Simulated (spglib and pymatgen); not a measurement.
Film: CsAu, Pm-3m (No. 221), a = b = c = 4.2828 Å, α = β = γ = 90.00°.

Substrate: ZnO, P6₃mc (No. 186), a = b = 3.2373 Å, c = 5.2221 Å, α = β = 90.00°, γ = 120.00°; face (001).

Task: How well do low-index faces of CsAu match ZnO (001)? Give a small common cell within about 3 % in length and 1 % in angle.

Result: Several could match; the one computed here: lattice matching after Zur and McGill, cells up to 250 Å², about 3 % in length and 1 % in angle, strain as put on the film; geometry alone, chemistry at the interface ignored.

```tsv
film face	film meshes	substrate meshes	area (Å²)	side 1 (Å)	side 2 (Å)	angle (°)	strain 1 (%)	strain 2 (%)
(001)	12	24	217.8	12.95	16.82	90.0	+0.8	-1.8
(110)	7	20	181.5	12.95	14.11	83.4	+0.8	-0.7
(111)	7	25	226.9	16.19	16.19	60.0	+1.0	+1.0
(211)	none	–	–	–	–	–	–	–
```

ZnO: Structure: Materials Project mp-2133, relaxed with DFT.

Structure: Materials Project mp-2667, relaxed with DFT. Analysis: spglib and pymatgen, 0.01 Å.
